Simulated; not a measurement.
The relaxed structure here is a generated cell of Ir: the first start was made by placing the elements on the sites of a structure type, and the end was not matched to a known phase here, so it may be hypothetical. Known forms of Ir include space group No. 225.

The end point of a relaxation of Ir. Space group P6₃/mmc (No. 194), hcp (Mg type). These are r2SCAN (plane waves to 500 eV, PAW, scalar-relativistic) values and carry that method's errors.

```cif
data_Ir2
_chemical_formula_sum 'Ir2'
_space_group_name_H-M_alt 'P 1'
_space_group_IT_number 1
_cell_length_a 2.72769
_cell_length_b 2.72769
_cell_length_c 4.43047
_cell_angle_alpha 90.000
_cell_angle_beta 90.000
_cell_angle_gamma 120.000
loop_
_space_group_symop_operation_xyz
  'x, y, z'
loop_
_atom_site_label
_atom_site_type_symbol
_atom_site_fract_x
_atom_site_fract_y
_atom_site_fract_z
_atom_site_occupancy
Ir1 Ir 0.33333 0.66667 0.25000 1
Ir2 Ir 0.66667 0.33333 0.75000 1
```

```json
{
  "volume_per_atom": "14.27 Å³",
  "density": "22.36 g/cm³",
  "band_gap": "zero (metallic)",
  "Density of states at the Fermi level": "about 1.2 states/eV/atom (0.05 eV Fermi–Dirac broadening, 19×19×11 k-mesh)",
  "shortest_distances": "Ir–Ir 2.72 Å",
  "k-mesh": "19×19×11"
}
```

No spin polarisation in the result.

The run could not lose the symmetry of its start; a randomly shaken copy of 4 atoms returns to this structure.

All atoms sit on sites fixed by symmetry, so only the cell could relax.
